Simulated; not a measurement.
According to DFT-LDA with PAW potentials, Ga in the orthorhombic phase (Cmcm; Ga on 8g) relaxes to a = 7.538 Å, b = 4.512 Å, c = 4.504 Å.

Electronic character: metallic (no gap).

An equation-of-state fit gives a bulk modulus of 56.7 GPa. The highest mode at Γ lies at 249 cm⁻¹.

The first step of the workflow began from a Materials Project structure, measured or hypothetical; the Crystallography Open Database files this formula in space group No. 63, but the cells were not matched. It is not the phase usual at ambient conditions (space group No. 64). The cell was relaxed with LDA under the symmetry of its start; whether a distortion lowers the energy is not shown. As this level gives no gap, phonon frequencies hold no LO–TO term and depend on the k-mesh and smearing (Fermi–Dirac, 0.1 eV here). Axis ratios of metals converge slowly with the k-mesh, so a and c are less sure than the volume. Scalar-relativistic: spin–orbit coupling is off unless named, which matters more the heavier the elements.

Potentials: the earlier of the program's two PAW sets. The files were generated under PBE; for other functionals the program regenerates the frozen cores, and for LDA and PBEsol the local potential too.
